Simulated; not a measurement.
## Is this CoSn₂ stable against decomposition?

The calculation used an electronic-structure code, DFT PBE, scalar-relativistic, plane waves, PAW. Settings: cutoff 420 eV, Γ-centred meshes spaced at most about 0.3 Å⁻¹, and about 0.25 Å⁻¹ or finer for metals (2π included), Gaussian smearing. No spin polarisation.

Formation energies are uncorrected and refer to the elements' standard structures at the same level. The references include grey tin.

These are static total energies at zero pressure.

The competitors are the elements and 6 reference phases of this chemical system (from databases or known types: Co2Sn, Co3Sn, Co3Sn2, CoSn, CoSn2, CoSn3), relaxed at the same level; other known phases may be missing.

The candidate was reached from: random cell.

```cif
data_structure
_symmetry_space_group_name_H-M 'P4/mmm'
_symmetry_Int_Tables_number 123
_cell_length_a 4.4179
_cell_length_b 4.4179
_cell_length_c 3.1256
_cell_angle_alpha 90.000
_cell_angle_beta 90.000
_cell_angle_gamma 90.000
_cell_volume 61.00
loop_
_atom_site_label
_atom_site_type_symbol
_atom_site_symmetry_multiplicity
_atom_site_Wyckoff_symbol
_atom_site_fract_x
_atom_site_fract_y
_atom_site_fract_z
_atom_site_occupancy
Co1 Co 1 b 0.00000 0.00000 0.50000 1
Sn1 Sn 2 f 0.00000 0.50000 0.00000 1
```

The lowest competing mixture at this composition:

| phase | space group | source | share of atoms | ΔE_f (eV/atom) |
| --- | --- | --- | --- | --- |
| Sn | - | element | 0.3333 | 0.000 |
| CoSn | P6/mmm (No. 191) | Materials Project | 0.6667 | -0.087 |

Question: What are the hull's energy here, the candidate's formation energy and its margin?

Answer: The hull lies at -0.058 eV/atom, the weighted sum of the last column. The candidate has 0.167 eV/atom, which is 0.23 eV/atom above it. The candidate matches no cell in the subsets of the Crystallography Open Database and the Materials Project at hand. The margin is far too high for a likely synthesis. The Crystallography Open Database lists this formula in another space group (No. 140).
